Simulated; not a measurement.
TaW:
```cif
data_Ta4W4
_chemical_formula_sum 'Ta4 W4'
_space_group_name_H-M_alt 'Fm-3m'
_space_group_IT_number 225
_space_group_name_Hall '-F 4 2 3'
_cell_length_a 5.31314
_cell_length_b 5.31314
_cell_length_c 5.31314
_cell_angle_alpha 90.000
_cell_angle_beta 90.000
_cell_angle_gamma 90.000
loop_
_atom_site_label
_atom_site_type_symbol
_atom_site_symmetry_multiplicity
_atom_site_Wyckoff_symbol
_atom_site_fract_x
_atom_site_fract_y
_atom_site_fract_z
_atom_site_occupancy
Ta1 Ta 4 a 0.00000 0.00000 0.00000 1
W1 W 4 b 0.50000 0.50000 0.50000 1
```
(The calculation used a cell of 2 atoms; values per cell refer to that cell.)

This is the PBEsol-relaxed structure.

Task: All from the unnamed program at the PBEsol level (PAW), unless another level is named. Predict the bulk modulus (Birch–Murnaghan fit).

Result: 193 GPa.

Task: Give the highest zone-centre frequency.

Result: 28.0 meV.

Task: Give the elastic constants (relaxed ions, GPa).

Result: C11 = 513, C12 = 32.4, C44 = -91.0.

The start of the workflow was typed in or built on a structure type; neither database checked (COD, Materials Project) lists it. Whether it is the stable phase at ambient conditions was not checked. Symmetry was held in the PBEsol relaxation. At this level the phase is mechanically unstable. The run is not spin-polarised. Its formation energy is positive at this level, so the cell may be metastable or incomplete. As this level gives no gap, shear constants depend on the k-mesh and smearing (Fermi–Dirac, 0.1 eV here). Spin–orbit coupling is left out wherever it is not named.

Potentials: the earlier of the program's two PAW sets. The files were generated under PBE; for other functionals the program regenerates the frozen cores, and for LDA and PBEsol the local potential too.
